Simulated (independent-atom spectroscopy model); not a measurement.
## X-ray reflectivity of CdTe / GaAs

Model calculation of the specular X-ray reflectivity by Parratt recursion with Névot-Croce roughness and Henke factors; no beam divergence or background; θ is the grazing angle of incidence, not 2θ. Photon energy 10000 eV; layers from the top.

```
layer  density (g/cm³)  thickness (nm)  roughness of its top (nm)
 CdTe             5.74            7.11                       0.73
 GaAs             5.32       substrate                       0.52
```

(θ (°), log₁₀ R): (0.100, -0.03), (0.150, -0.05), (0.200, -0.08), (0.250, -0.45), (0.300, -1.05), (0.350, -1.42), (0.400, -1.75), (0.450, -2.08), (0.500, -2.41), (0.550, -2.71), (0.600, -2.95), (0.650, -3.12), (0.700, -3.23), (0.750, -3.34), (0.800, -3.47), (0.850, -3.63), (0.900, -3.83), (0.950, -4.07), (1.000, -4.32), (1.050, -4.55), (1.100, -4.72), (1.150, -4.80), (1.200, -4.86), (1.250, -4.93), (1.300, -5.04), (1.350, -5.21), (1.400, -5.43), (1.450, -5.71), (1.500, -6.03), (1.550, -6.32), (1.600, -6.46), (1.650, -6.46), (1.700, -6.45), (1.750, -6.50), (1.800, -6.61), (1.850, -6.80), (1.900, -7.07), (1.950, -7.44), (2.000, -7.97), (2.050, -8.60), (2.100, -8.51), (2.150, -8.23), (2.200, -8.12), (2.250, -8.13), (2.300, -8.25), (2.350, -8.45), (2.400, -8.75)

The reflectivity stays below one half from 0.25° on. Away from its ends the grid shows 1 minimum deeper than 0.02 in log₁₀ R, and log₁₀ R is -8.7 at 2.4°.
